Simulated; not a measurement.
CaAs2Ru2:
```
CELL_PARAMETERS angstrom
     -2.10526     2.10526     5.20198
      2.10526    -2.10526     5.20198
      2.10526     2.10526    -5.20198
ATOMIC_POSITIONS crystal
  Ca 0.00000 0.00000 0.00000
  As 0.36701 0.36701 0.00000
  As 0.63299 0.63299 0.00000
  Ru 0.25000 0.75000 0.50000
  Ru 0.75000 0.25000 0.50000
```

Relaxed with PBE. Special points in fractions of this cell's reciprocal vectors: Γ (0.000, 0.000, 0.000); X (0.000, 0.000, 0.500); P (0.250, 0.250, 0.250); N (0.000, 0.500, 0.000); M (0.500, 0.500, -0.500); S (0.291, 0.709, -0.291); S0 (-0.291, 0.291, 0.291); R (-0.082, 0.082, 0.500); G (0.500, 0.500, -0.082).

Question: List the band energies nearest the Fermi level at these points for PBE with spin–orbit coupling (plane waves, PAW).

Answer: In eV from the Fermi level; about four levels below and three above (degenerate sets whole), none deeper than 8.9 eV; points with the same levels are listed once.

```csv
k,below,above
Γ,-0.37 -0.37 -0.28 -0.28,0.84 0.84 0.90 0.90
X,-0.81 -0.81 -0.70 -0.70,0.56 0.56 1.03 1.03
P,-0.83 -0.83 -0.80 -0.80,0.54 0.54 1.17 1.17 1.17 1.17
N,-1.37 -1.37 -0.69 -0.69,0.86 0.86 1.77 1.77
M,-0.25 -0.25 -0.14 -0.14,0.39 0.39 0.90 0.90
S,-1.76 -1.76 -1.63 -1.63,0.36 0.36 0.74 0.74
R,-0.88 -0.88 -0.05 -0.05,0.47 0.47 1.03 1.03
```

Space group I4/mmm. The workflow started from a Materials Project entry (that database holds measured and hypothetical structures alike); the Crystallography Open Database copy checked does not list it. Whether it is the stable phase at ambient conditions was not checked. Symmetry was held in the PBE relaxation; of distortions, only those at the zone centre were tested. The run is not spin-polarised.

Potentials: the later of the program's two PAW sets.
